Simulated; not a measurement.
## How much do the gradients of Zn4SnN4 depend on the method?

Cell: a Materials Project structure (computed, not necessarily an observed phase), taken as it stands.

```
Zn Sn N
1.0
     5.86591    0.00000    0.00000
     0.10615    5.99109    0.00000
     2.43382   -0.00525    8.34960
Zn Sn N
8 2 8
Direct
  0.76837 0.65606 0.84641
  0.23163 0.34395 0.15359
  0.20059 0.86983 0.94763
  0.79941 0.13017 0.05237
  0.17025 0.65411 0.45329
  0.82976 0.34589 0.54671
  0.49157 0.13658 0.37576
  0.50843 0.86342 0.62424
  0.71908 0.61659 0.23456
  0.28092 0.38342 0.76544
  0.47024 0.80609 0.40493
  0.52976 0.19391 0.59507
  0.85020 0.80015 0.02669
  0.14980 0.19985 0.97331
  0.55405 0.32434 0.18516
  0.44595 0.67566 0.81484
  0.01432 0.50598 0.67045
  0.98568 0.49402 0.32955
```

Sites (sets of like atoms) are named by element and the number of their first atom in this list.

First run. Method: Kohn–Sham DFT, PBE, plane waves and PAW, scalar-relativistic, 420 eV cutoff, Γ-centred 5×5×4 k-points, Fermi–Dirac smearing 0.02 eV.

```csv
site,atom,V_zz (10²¹ V/m²),η
Zn1,1,19.00,0.07
Zn3,3,18.17,0.34
Zn5,5,18.58,0.37
Zn7,7,18.54,0.31
Sn,9,4.56,0.77
N11,11,2.65,0.58
N13,13,2.94,0.52
N15,15,1.74,0.43
N17,17,2.46,0.39
```

Second run. The same atoms and settings, except that the functional is r2SCAN and the cutoff is 500 eV.

Question: What does the second run give?

Answer: 

| site | atom | V_zz | η | change of V_zz |
| --- | --- | --- | --- | --- |
| Zn1 | 1 | 19.22 | 0.07 | +0.22 |
| Zn3 | 3 | 18.36 | 0.35 | +0.19 |
| Zn5 | 5 | 18.76 | 0.38 | +0.18 |
| Zn7 | 7 | 18.74 | 0.32 | +0.20 |
| Sn | 9 | 4.61 | 0.78 | +0.05 |
| N11 | 11 | 2.69 | 0.48 | +0.04 |
| N13 | 13 | 3.00 | 0.44 | +0.06 |
| N15 | 15 | 1.77 | 0.39 | +0.03 |
| N17 | 17 | 2.45 | 0.28 | -0.01 |

The largest change of V_zz is on Zn1, from 19.00 to 19.22. In per cent, |V_zz| changes by +1 on Zn, +1 on Sn, -1 to +2 on N (all sites that start above 0.5). Isomer shifts (Sn against SnO₂, from the density at the nucleus and a line fitted to measured compounds for each functional; the lines scatter by about 0.1 mm/s, so smaller changes between functionals mean little): Sn 0.96 → 0.98 mm/s.

Without spin–orbit coupling (the program notes it for Sn) the gradients can shift by some per cent, and by up to a factor of two, as the program warns.
For the first run: With a gap of 0.2 eV on this mesh, the gradients can still move by some per cent as the k-mesh gets denser.
For the second run: With these PAW files V_zz is typically within 2 to 3 % of all-electron values, but misses above 10 % occur on Sn, Zn. With a gap of 0.4 eV on this mesh, the gradients can still move by some per cent as the k-mesh gets denser.

Time and hardware: of two timed runs behind this (inputs of 18 atoms), the shorter took 5 min of wall time and the longer 6.3 min, on 2 threads of Intel Xeon at 2.5 GHz (Skylake/Cascade Lake). Launch command: `dft run input.yaml --threads 2 --pin off --max-ram 5120MiB --backend cpu --events-out ev --progress --plain --runs-dir out`. The hosts were shared, and the program was a development build.
